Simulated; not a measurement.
Fitting the r2SCAN energy curve of SrFeO3

```cif
data_structure
_symmetry_space_group_name_H-M 'Pm-3m'
_symmetry_Int_Tables_number 221
_cell_length_a 3.8288
_cell_length_b 3.8288
_cell_length_c 3.8288
_cell_angle_alpha 90.000
_cell_angle_beta 90.000
_cell_angle_gamma 90.000
_cell_volume 56.13
loop_
_atom_site_label
_atom_site_type_symbol
_atom_site_symmetry_multiplicity
_atom_site_Wyckoff_symbol
_atom_site_fract_x
_atom_site_fract_y
_atom_site_fract_z
_atom_site_occupancy
Sr1 Sr 1 a 0.00000 0.00000 0.00000 1
Fe1 Fe 1 b 0.50000 0.50000 0.50000 1
O1 O 3 c 0.50000 0.50000 0.00000 1
```

The cell is a database's computed one, not the measured one.

The cell was scaled at fixed shape and fractions and run with an electronic-structure code, built-in PAW, cutoff 500 eV; r2SCAN, k mesh 7 × 7 × 7 on the cell of 5 atoms, fermi-dirac occupations of 0.05 eV, collinear spin, ferromagnetic start, no spin-orbit coupling. The potentials were made for PBE. Energies are those that the program minimises, any entropy of the smearing included. For a metal such a mesh isn't converged to the digits shown. The magnetic state is the one that the start led to, which needn't be the lowest.

| V (Å³/atom) | energy over the lowest row (meV/atom) |
| --- | --- |
| 10.5524 | 23.092 |
| 10.7769 | ? |
| 11.0014 | 2.130 |
| 11.2259 | 0.000 |
| 11.4505 | 2.500 |
| 11.6750 | 9.110 |
| 11.8995 | 19.502 |

Question: Fit the third-order Birch-Murnaghan form, give V0, B0 and B′, and predict the energy left open.

Answer: With y = (V0/V)^(2/3), E = E0 + (9 V0 B0/16) [(y - 1)³ B′ + (y - 1)² (6 - 4y)]. Least squares through the rows shown give V0 = 11.2136 Å³/atom, E0 = -0.034 meV, B0 = 168.1 GPa (1 eV/Å³ = 160.218 GPa) and B′ = 5.06, with a largest miss of 0.037 meV. At V = 10.7769 the form with these constants gives 9.633 meV; the run gave 9.616 meV an atom.

Cost: the r2SCAN equation of state behind this (5 atoms in its input) needed 65 s of wall time on one thread of Intel Xeon at 2.3 GHz. The host was shared, and the program was a development build.
